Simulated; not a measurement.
## A decomposition energy, worked out: BaNbCu2

The calculation used DFT PBE, scalar-relativistic, plane waves, PAW. Settings: cutoff 420 eV, Γ-centred meshes spaced at most about 0.3 Å⁻¹, and about 0.25 Å⁻¹ or finer for metals (2π included), Gaussian smearing. No spin polarisation.

Energies over the elements count from the elements' standard structures at the same level, with no fitted energy shifts.

These are static total energies at zero pressure.

A trial structure of BaNbCu2 (reached from: HfInPt2 type (P4/mmm); relaxed: space group P4/mmm (No. 123), a = 3.322 Å, c = 7.500 Å) has a formation energy of 0.295 eV/atom. At its composition the lowest mixture among the elements and 2 reference phases computed alike (others may be missing) consists of these:

```
          phase             source  ΔE_f (eV/atom)
     Nb (solid)            element           0.000
 BaCu13 (Fm-3c)  Materials Project          -0.022
BaCu (P6_3/mmc)  Materials Project          -0.084
```

Question: Write the balanced decomposition and find its energy per atom, per formula unit and per mole of formula units.

Answer: Balancing Ba, Nb and Cu gives 12 BaNbCu2 → 12 Nb + BaCu13 + 11 BaCu. The left side holds 48 atoms, and the products take 12/48 (Nb), 14/48 (BaCu13) and 22/48 (BaCu) of them. The mixture therefore lies at 12/48 × (0.000) + 14/48 × (-0.022) + 22/48 × (-0.084) = -0.045 eV/atom. The reaction energy is -0.045 − (0.295) = -0.340 eV/atom. Times 4 atoms that is -1.360 eV per BaNbCu2, and times 96.485 it is -131 kJ per mole of BaNbCu2. Decomposition is downhill, so the trial structure is unstable against this mixture.
